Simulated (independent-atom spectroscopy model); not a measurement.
# Microprobe k-ratios of MgO

Material: MgO, density 3.58 g/cm³ (nominal value). Simulated microprobe data: single-scattering Monte Carlo (8000 tracks, Dirac elastic cross sections, Joy-Luo stopping), k-ratios against notional pure-element standards, absorption on the way out, no fluorescence or Coster-Kronig feeding. H to Be give no line. Absorption of lines under 1 keV comes from tables that are poor there, so their k-ratios are uncertain by tens of per cent; lines near an edge of the matrix are ill-defined too.

Beam 20 keV at normal incidence, take-off angle 40°.

| line | mass share (%) | k-ratio | k / mass fraction | escaping fraction | mean depth (nm) |
| --- | --- | --- | --- | --- | --- |
| Mg Kα | 60.3 | 0.409 | 0.68 | 0.55 | 930 |
| O Kα | 39.7 | 0.213 | 0.54 | 0.27 | 970 |

Run: 0.72 s of CPU time on 1 thread of Intel(R) Xeon(R) Processor @ 2.60GHz (shared host), peak memory 0.87 GiB. The time includes the standards where they had not yet been cached.
